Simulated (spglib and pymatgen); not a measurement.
CaSi₂ in P-3m1

Space group P-3m1 (No. 164); a = b = 3.884 Å, c = 4.918 Å, α = β = 90.00°, γ = 120.00°

```
atom  site  symmetry       x       y       z
----  ----  --------  ------  ------  ------
Ca      1a      -3m.  0.0000  0.0000  0.0000
Si      2d       3m.  0.3333  0.6667  0.4156
```

The cell is strained by -3 % along [001]; perpendicular directions and fractional coordinates are kept.

Question: Give the symmetry of the changed crystal and its independent sites.

Answer: Trigonal, point group -3m (order 12, from 12), Pearson symbol hP3. Sites in one of the equivalent settings:

Space group P-3m1 (No. 164); a = 3.8844 Å, b = 3.8844 Å, c = 4.7702 Å, α = 90.00°, β = 90.00°, γ = 120.00°

| atom | site | symmetry | x | y | z |
|---|---|---|---|---|---|
| Ca | 1a | -3m. | 0.0000 | 0.0000 | 0.0000 |
| Si | 2d | 3m. | 0.3333 | 0.6667 | 0.4156 |

Coordinates from mp-8372 of the Materials Project (computed, not measured). Analysis: spglib and pymatgen, 0.01 Å.
